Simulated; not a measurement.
TiGe₂ and its competing phases

Level of theory: DFT PBE, scalar-relativistic, plane waves, PAW. All cells share a 420 eV cutoff and Γ-centred k meshes spaced at most about 0.3 Å⁻¹ (about 0.25 or finer for metals, 2π included). No spin polarisation.

Formation energies are uncorrected and refer to the elements' standard structures at the same level.

These are static total energies at zero pressure.

The competitors are the elements and 6 reference phases of this chemical system (from databases or known types: Ti3Ge, Ti5Ge3, Ti5Ge4, Ti6Ge5, TiGe, TiGe2), relaxed at the same level; other known phases may be missing.

The candidate was reached from: BaSn2 type (P-3m1), changed on relaxing.

```cif
data_structure
_symmetry_space_group_name_H-M 'P6/mmm'
_symmetry_Int_Tables_number 191
_cell_length_a 4.6541
_cell_length_b 4.6541
_cell_length_c 2.6799
_cell_angle_alpha 90.000
_cell_angle_beta 90.000
_cell_angle_gamma 120.000
_cell_volume 50.27
loop_
_atom_site_label
_atom_site_type_symbol
_atom_site_symmetry_multiplicity
_atom_site_Wyckoff_symbol
_atom_site_fract_x
_atom_site_fract_y
_atom_site_fract_z
_atom_site_occupancy
Ti1 Ti 1 b 0.00000 0.00000 0.50000 1
Ge1 Ge 2 c 0.66667 0.33333 0.00000 1
```

Question: Is it stable, and against what?

Answer: Not the lowest form: another structure of the same formula lies lower. Its formation energy is -0.088 eV/atom. The lowest competing phase at this composition is this:

```tsv
phase	space group	source	share of atoms	ΔE_f (eV/atom)
TiGe2	Fddd (No. 70)	COD	1.0000	-0.424
```

The candidate lies 0.34 eV/atom above this phase. The candidate matches no cell in the subsets of the Crystallography Open Database and the Materials Project at hand. A phase this far over the hull is unlikely to be made.
